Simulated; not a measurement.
KCr3O8 in space group C2/m (No. 12; Pearson symbol mS24) under volume change, plane-wave PAW PBEsol, shape and atoms relaxed at each volume.

```tsv
V (Å³/atom)	E − E(relaxed) (meV/atom)	P (GPa)	gap on the k-mesh (eV)
13.451	?	?	?
13.894	4.8	1.83	0.30
14.337	1.1	0.88	0.29
14.781	0.0	0.00	0.29
15.224	1.0	-0.76	0.30
15.668	?	?	?
16.111	7.9	-1.72	0.31
```

### Question
Some entries are withheld; supply them.

### Answer

- 15.668, E − E(relaxed) (meV/atom): 3.7
- 15.668, P (GPa): -1.28
- 15.668, gap on the k-mesh (eV): 0.30
- 13.451, E − E(relaxed) (meV/atom): 11.3
- 13.451, P (GPa): 2.95
- 13.451, gap on the k-mesh (eV): 0.30

### Question
What does a third-order Birch–Murnaghan fit give for V₀, B₀ and B′?

### Answer
V₀ = 14.78 Å³/atom, B₀ = 25.1 GPa, B′ = 4.8.

The first step of the workflow began from a Materials Project structure, measured or hypothetical; the Crystallography Open Database files this formula in space group No. 12, but the cells were not matched. Whether it is the stable phase at ambient conditions was not checked. The cell was relaxed with PBEsol under the symmetry of its start; whether a distortion lowers the energy is not shown. Magnetic state: ferromagnetic, with one strongly magnetic Cr (about 2.4 μB) per primitive cell. Antiferromagnetic order between these Cr atoms needs a larger cell and was not tried, so this is not a proven ground state. No Hubbard U is applied.

Potentials: the earlier of the program's two PAW sets. The files were generated under PBE; for other functionals the program regenerates the frozen cores, and for LDA and PBEsol the local potential too.
